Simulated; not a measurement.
Input file for the program:

Input:
```yaml
crystal:
  lattice:
    - [0.0, 2.2619684355, 2.2619684355]
    - [2.2619684355, 0.0, 2.2619684355]
    - [2.2619684355, 2.2619684355, 0.0]
  atoms:
    - { symbol: P, position: [0.75, 0.75, 0.75] }
    - { symbol: B, position: [0.0, 0.0, 0.0] }
kpoints:
  mp_grid: { grid: [8, 8, 8] }
  band_path:
    path:
      - [[0.0, 0.0, 0.0], [0.5, 0.0, 0.5], [0.625, 0.25, 0.625]]  # Γ-X-U
      - [[0.375, 0.375, 0.75], [0.0, 0.0, 0.0], [0.5, 0.5, 0.5], [0.5, 0.25, 0.75], [0.5, 0.0, 0.5]]  # K-Γ-L-W-X
      - [[0.0, 0.0, 0.0], [0.0, 0.414062, 0.414062]]
    npoints: 5
hamiltonian:
  xc: hse06
  pseudopotentials: { kind: paw }
scf:
  n_extra_bands: 8
  occupations: { method: fixed }
checkpoint: { write: static.run }
output:
  forces: true
  stress: true
  eigenvalues: true
  dos:
    e_range: [-15.0, 12.0]
    de: 0.05
    projected: { site_lists: { cell: [B, P] } }
```

Output (shortened):

```
WARN output.stress: scf.convergence.dr2_threshold = 1e-7 eV (the SCF's general default) is looser than the 2e-10 eV advised for a printed stress (1e-10 eV for …
WARN output.stress: scf.exx.energy_threshold = 1e-6 eV is looser than the 2e-8 eV advised for a stress under a hybrid functional (1e-8 eV for each atom of the …
Pseudopotential: P, paw, valence charge 5
Pseudopotential: B, paw, valence charge 3
Functional definition: HSE06
davidson cushion auto → on  (no smearing: the cushion is to keep the highest requested band from converging to the state above it …
Crystal: 2 atoms, lattice volume = 23.147 Å³
Basis set: ecut = 420 eV, 459 PW (Γ), exchange–correlation on 48×48×48 points (8 copies of the dense FFT grid, shifted against one another)
Bands: 12, of which v1, the nominal top of the filled ones, is band 4 counted from 1 (3 counted from 0)
Symmetry: 24 space group operations
Space group: F-43m (ITA 216), of the structure as read, at distance tolerance 2.8e-5 Å
k-points: 29 of 512 (time reversal used)
SCF iter   1: F=—  HF=-912.437477 eV  |F-HF|=—  |Δ(HF+E_count)|=         —  Δρ=1.20e-3  dr2=1.81e-4  ethr=1.77e-3  ⟨swp⟩=6.2  Hψ=1799  notcnv=0
preconditioner: auto → none
SCF iter   2: F=-912.437571 eV  HF=-912.437539 eV  |F-HF|=3.13e-5  |Δ(HF+E_count)|=   6.24e-5  Δρ=5.34e-4  dr2=2.49e-5  ethr=2.27e-6  ⟨swp⟩=3.7  Hψ=1046  notcnv=0
SCF 1 stopped early in 2 iterations: F = -912.437571 eV  dr2 = 2.49e-5
Crystal: 2 atoms, lattice volume = 23.147 Å³
Exchange kernel: α = 0.2500, screened, ω = 0.2079 Å⁻¹, Wigner–Seitz truncation, v(0) = 1046.8219 eV·Å³, q-mesh 8×8×8, nearest image of the exchange supercell L …
Frozen-core exchange: fock
SCF iter   1: F=—  HF=-913.129524 eV  |F-HF|=—  |Δ(HF+E_count)|=         —  Δρ=4.33e-3  dr2=2.52e-3  ethr=3.11e-6  ⟨swp⟩=6.1  Hψ=1757  notcnv=0
preconditioner: auto → none
SCF iter   2: F=—  HF=-913.128500 eV  |F-HF|=—  |Δ(HF+E_count)|=   1.02e-3  Δρ=1.94e-3  dr2=5.96e-4  ethr=3.11e-6  ⟨swp⟩=3.0  Hψ=1150  notcnv=0
SCF iter   3: F=—  HF=-913.130317 eV  |F-HF|=—  |Δ(HF+E_count)|=   1.82e-3  Δρ=6.19e-4  dr2=4.83e-5  ethr=3.11e-6  ⟨swp⟩=3.0  Hψ=893  notcnv=0
iter 4 solved again at ethr=1.22e-8 eV; its pass at ethr=5.28e-7 eV (dr2=9.79e-7 eV) is discarded
SCF iter   4: F=—  HF=-913.130301 eV  |F-HF|=—  |Δ(HF+E_count)|=   1.59e-5  Δρ=9.21e-5  dr2=4.14e-6  ethr=1.22e-8  ⟨swp⟩=2.4  Hψ=1642  notcnv=0
SCF iter   5: F=-913.130322 eV  HF=-913.130322 eV  |F-HF|=4.98e-7  |Δ(HF+E_count)|=   2.13e-5  Δρ=7.32e-5  dr2=1.00e-6  ethr=1.22e-8  ⟨swp⟩=3.1  Hψ=1003  notcnv=0
SCF 2 stopped early in 5 iterations: F = -913.130322 eV  dr2 = 1.00e-6
hybrid outer 1: dexx = +2.229e-3 eV, tail = 3.08e-6 eV
Crystal: 2 atoms, lattice volume = 23.147 Å³
Exchange kernel: α = 0.2500, screened, ω = 0.2079 Å⁻¹, Wigner–Seitz truncation, v(0) = 1046.8219 eV·Å³, q-mesh 8×8×8, nearest image of the exchange supercell L …
Frozen-core exchange: fock
SCF iter   1: F=—  HF=-913.130312 eV  |F-HF|=—  |Δ(HF+E_count)|=         —  Δρ=1.32e-5  dr2=3.92e-8  ethr=1.93e-7  ⟨swp⟩=2.1  Hψ=815  notcnv=0
preconditioner: auto → none
SCF iter   2: F=-913.130312 eV  HF=-913.130312 eV  |F-HF|=4.34e-10  |Δ(HF+E_count)|=   2.89e-9  Δρ=4.74e-6  dr2=4.07e-9  ethr=4.63e-10  ⟨swp⟩=3.4  Hψ=1160  notcnv=0
SCF 3 converged in 2 iterations: F = -913.130312 eV  dr2 = 4.07e-9
  Residual-converged pass: ⟨swp⟩=2.3  Hψ=597  notcnv=0  max |occ|·‖R‖ = 2.3e-6 eV (tolerance 2.4e-6 eV)  dr2=4.07e-9  dr2_onsite=7.44e-11  max |Δocc| = 0.0e0
hybrid outer 2: dexx = +2.062e-8 eV, tail = 8.50e-9 eV, Δε = 1.57e-3 eV (about 1.21e-4 eV left of the loop's levels)
the search or the solves at the SCF's close seem to have found levels that the self-consistency loop had missed (the run counts 2) …
NSCF: frozen V_eff on 38 k-points
hybrid SCF converged: 2 outer / 7 inner (+2 warm-up), last move |dexx| = 2.06e-8 eV, tail = 8.50e-9 eV
Stability not checked (fock_operator)
Free energy (F): -913.130312 eV
Frozen-core exchange: fock
Harris-Foulkes:  -913.130312 eV  (|F-HF|=4.34e-10)
Internal energy: -913.130312 eV  (E = F + TS)
E sigma→0 (E₀):  -913.130312 eV
Fermi energy:    8.978816 eV
--- Per-component energies (eV) ---
  E_band       = 14.213246
  E_kinetic    = 121.911056
  E_local      = -66.247618  (includes V_loc(G=0)·N_el)
  E_nonlocal   = 44.345453
  E_hartree    = 16.879290
  E_xc         = -77.572740
  E_vxc        = -81.726193  (∫ρ·V_xc dr)
  E_exx        = -13.772536  (= α·E_x^exact, valence–valence)
  E_paw        = -652.206013  (= ΣΔE_a)
  E_vpaw       = -10.282853  (= ΣTr[D̂ρ^β])
  E_aug_tail   = 0.000001  (compensation charges beyond the density's cutoff)
  E_ewald      = -286.378998
  E_core_change = -0.088209  (= ΣΔE_core)
  E_smearing   =  0.000000  (= −TS)
  E_closure    =  0.000000  (closes the sum)
  Σ components = -913.130312   (vs F -913.130312, Δ=0.00e0)
  [band-id]    e_kinetic+e_local+e_nonlocal+2·e_hartree+e_vxc+2·e_exx+e_vpaw+e_augmentation_tail = 14.213356   (vs E_band 14.213246, Δ=1.10e-4)
--- Forces (eV/Å), atoms counted from 1 ---
  atom   1  P      0.00000000     0.00000000     0.00000000
  atom   2  B      0.00000000     0.00000000     0.00000000
  max |Σ_I F_I| component: 2.96e-16 eV/Å
--- Stress (GPa, compression-positive) ---
        0.004565       0.000000       0.000000
        0.000000       0.004565       0.000000
        0.000000       0.000000       0.004565
  P = ⅓ Tr σ = 0.0046 GPa (0.046 kbar)
--- Band table (eV; the first three rows and the last of 29) ---
  k-point 0: bands = ["-8.2022", "8.9788", "8.9788", "8.9788", "13.3322", "13.3322", "13.3322", "17.8117", "21.6334", "22.3489", "22.3489", "26.0432"]
  k-point 1: bands = ["-7.8914", "6.9711", "8.5237", "8.5237", "13.8861", "13.9675", "13.9675", "18.6185", "21.3834", "21.3834", "22.5502", "25.4850"]
  k-point 2: bands = ["-6.9781", "3.6248", "7.7608", "7.7608", "13.9851", "14.7976", "14.7976", "20.0637", "21.1356", "21.1356", "23.3074", "26.8047"]
  k-point 28: bands = ["-2.4429", "-0.0779", "2.7283", "2.9463", "15.3011", "16.7594", "17.5592", "17.7552", "23.4636", "26.8581", "27.1590", "31.3747"]
```

Cost: about 6 core-minutes (a rough figure) on shared cores.

The cell was relaxed with HSE06 under the symmetry of its start.

Potentials: the later of the program's two PAW sets.

The program is a plane-wave DFT code.
